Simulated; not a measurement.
SiGe:
```yaml
crystal:
  lattice:
    - [3.91070, 0.00000, 0.00000]
    - [-1.95535, 3.38677, 0.00000]
    - [0.00000, 0.00000, 6.45342]
  atoms:
    - { symbol: Si, position: [0.66667, 0.33333, 0.87464] }
    - { symbol: Si, position: [0.33333, 0.66667, 0.37464] }
    - { symbol: Ge, position: [0.66667, 0.33333, 0.50036] }
    - { symbol: Ge, position: [0.33333, 0.66667, 0.00036] }
```

Relaxed with HSE06. Special points in fractions of this cell's reciprocal vectors: Γ (0.000, 0.000, 0.000); M (0.500, 0.000, 0.000); K (0.333, 0.333, 0.000); A (0.000, 0.000, 0.500); L (0.500, 0.000, 0.500); H (0.333, 0.333, 0.500).

Problem. List the band energies nearest the valence-band maximum at these points for HSE06 in a plane-wave PAW code.

Solution. In eV from the valence-band maximum; about four levels below and three above (degenerate sets whole), none deeper than 8.9 eV; points with the same levels are listed once.

```
k                        below                          above
-  ---------------------------  -----------------------------
Γ  -1.72 -1.72 -0.32 0.00 0.00            1.08 2.33 2.73 2.73
M      -5.14 -3.44 -3.18 -1.66                 0.98 2.73 3.91
K      -5.64 -3.91 -3.91 -3.65                 1.62 5.79 5.79
A      -1.04 -1.04 -1.04 -1.04  1.93 1.93 3.84 3.84 3.84 3.84
L      -2.77 -2.77 -2.72 -2.72            1.27 1.27 2.46 2.46
H      -4.86 -4.86 -2.26 -2.26            2.04 2.04 4.51 4.51
```

Space group P6_3mc (wurtzite). The workflow started from a Materials Project entry (that database holds measured and hypothetical structures alike); the Crystallography Open Database copy checked does not list it. Whether it is the stable phase at ambient conditions was not checked. The cell was relaxed with HSE06 under the symmetry of its start; whether a distortion lowers the energy is not shown. The hybrid was solved on a coarse mesh, the path and, where they were found, the r²SCAN edge points; its band edges are the extreme levels among these. Spin–orbit coupling is left out wherever it is not named.

Potentials: the earlier of the program's two PAW sets. The files were generated under PBE; for other functionals the program regenerates the frozen cores, and for LDA and PBEsol the local potential too.
